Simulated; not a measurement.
MoN (rock salt, space group No. 225) is relaxed with the unnamed program at the LDA level (PAW). What lattice parameters of the conventional cell result?

a = 4.268 Å.

Is it a metal or does it have a gap at this level?

No gap at this level.

Space group Fm-3m (rock salt). The first step of the workflow began from a Materials Project structure, measured or hypothetical; the Crystallography Open Database copy checked does not list it. COD files the formula under space group No. 186. Whether it is the stable phase at ambient conditions was not checked. The LDA relaxation kept the symmetry of its start. At this level the phase is mechanically unstable. No spin polarisation was allowed. With an odd number of electrons in the cell and no spin polarisation, the count alone makes it a metal. Spin–orbit coupling is left out wherever it is not named.

Potentials: the earlier of the program's two PAW sets. The files were generated under PBE; for other functionals the program regenerates the frozen cores, and for LDA and PBEsol the local potential too.
